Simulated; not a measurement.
C:
```cif
data_C12
_chemical_formula_sum 'C12'
_space_group_name_H-M_alt 'P 1'
_space_group_IT_number 1
_cell_length_a 5.18056
_cell_length_b 5.18056
_cell_length_c 5.18056
_cell_angle_alpha 82.690
_cell_angle_beta 82.690
_cell_angle_gamma 82.690
loop_
_space_group_symop_operation_xyz
  'x, y, z'
loop_
_atom_site_label
_atom_site_type_symbol
_atom_site_fract_x
_atom_site_fract_y
_atom_site_fract_z
_atom_site_occupancy
C1 C 0.00000 0.79317 0.20683 1
C2 C 0.00000 0.58858 0.41142 1
C3 C 0.20683 0.79317 0.00000 1
C4 C 0.41142 0.58858 0.00000 1
C5 C 0.20683 0.00000 0.79317 1
C6 C 0.41142 0.00000 0.58858 1
C7 C 0.00000 0.20683 0.79317 1
C8 C 0.00000 0.41142 0.58858 1
C9 C 0.79317 0.20683 0.00000 1
C10 C 0.58858 0.41142 0.00000 1
C11 C 0.79317 0.00000 0.20683 1
C12 C 0.58858 0.00000 0.41142 1
```

Relaxed with DFT-r²SCAN+D4 with PAW potentials. Indices refer to the conventional cell of R-3m, a = 6.8444 Å, b = 6.8444 Å, c = 10.0501 Å, α = 90.00°, β = 90.00°, γ = 120.00°.

**Question.** Simulate the powder diffraction pattern (Cu Kα, λ = 1.54184 Å; lines above 1 %) up to 2θ = 90°.

**Answer.** Simulated powder pattern, Cu Kα, λ = 1.54184 Å (kinematic, ideal powder, no thermal factors, no anomalous dispersion; the 30 strongest lines at most, above 1 %, up to 2θ = 90°):

```
2θ (°)  d (Å)  I/Imax (%)         hkl
------  -----  ----------  ----------
17.37   5.106          20  (1 0 -1 1)
23.21   3.833         8.9  (0 1 -1 2)
26.04   3.422          22  (1 1 -2 0)
26.61   3.350         100      (0003)
31.47   2.843         6.5  (0 2 -2 1)
35.15   2.553         4.4  (2 0 -2 2)
37.57   2.394          12  (1 1 -2 3)
38.93   2.313         1.5  (1 0 -1 4)
41.29   2.187         9.2  (2 1 -3 1)
44.27   2.046         7.0  (1 2 -3 2)
47.44   1.917         1.4  (0 2 -2 4)
54.81   1.675         6.8      (0006)
54.91   1.672         3.0  (2 1 -3 4)
56.74   1.622         1.8  (1 3 -4 1)
59.13   1.562         1.5  (3 1 -4 2)
61.65   1.504         1.8  (1 1 -2 6)
62.03   1.496         1.8  (1 2 -3 5)
81.81   1.177         4.8  (0 5 -5 1)
83.85   1.154         4.5  (5 0 -5 2)
87.32   1.117         1.4      (0009)
```

The start of the workflow was typed in or built on a structure type; the Crystallography Open Database files this formula in space group No. 166, but the cells were not matched. It is not the phase usual at ambient conditions (space group No. 194, 227). The cell was relaxed with r²SCAN+D4 under the symmetry of its start; its stability against distortions is not shown here.

Potentials: the earlier of the program's two PAW sets.
